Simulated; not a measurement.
KNbO3 (cubic perovskite, Pm-3m), a = b = c = 4.026 Å, α = β = γ = 90.00°.

Relaxed with PBE.

Problem. Decompose the optical modes at the zone centre into irreducible representations, and say which are infrared and Raman allowed.

Solution. Point group m-3m: Γ_opt = 3T1u + T2u. Infrared: T1u. Raman: none.

Problem. Assign frequencies (DFPT, DFT-PBE with PAW potentials; without the LO–TO term).

Solution. T1u 239i, T1u 180, T2u 253, T1u 465 cm⁻¹.

This is a known high-temperature phase of the composition, computed here at zero pressure and temperature. Symmetry was held in the PBE relaxation. At this level the phase is dynamically unstable (imaginary phonons). The run is not spin-polarised.

Potentials: the later of the program's two PAW sets.
